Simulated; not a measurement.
Formation energies at 0 K from plane-wave PAW PBEsol, against the elements in the same set-up, with no fitted corrections:

| phase | ΔH_f (eV/atom) |
|---|---|
| ZrCu, Cm (Pearson symbol mS16) | -0.145 |
| ZrCu5, F-43m (Zr on 4a, Cu on 4d, Cu on 16e) | -0.138 |
| Zr2Cu, MoSi2 or CaC2 type | -0.131 |

**Question.** Is Zr2Cu, MoSi2 or CaC2 type stable against these phases and the elements?

**Answer.** The lowest competing mixture is 0.67 ZrCu + 0.33 Zr (fractions of atoms) at -0.097 eV/atom, so it lies 34 meV/atom below it and is stable within this set. The full set behind this holds at least three quarters of the ordered compounds of these elements in the selection from the Crystallography Open Database that was checked; others could change the result.

Standing as an ambient phase not checked: Zr2Cu, MoSi2 or CaC2 type; ZrCu, Cm (Pearson symbol mS16); ZrCu5, F-43m (Zr on 4a, Cu on 4d, Cu on 16e). ZrCu, Cm (Pearson symbol mS16) has an imaginary phonon mode at Γ at this level, so it can lower its energy by distorting. All cells were relaxed under the symmetry of their starts (and spin orders); stability against distortions was not tested throughout. Rows with no word on spin ran without spin polarisation. Scalar-relativistic: spin–orbit coupling is off unless named, which matters more the heavier the elements.

Potentials: the later of the program's two PAW sets.

Formation energies count from the lowest solids of the elements computed at the same level: fcc Cu and, for Zr, the hexagonal ω phase (P6/mmm), not hcp.
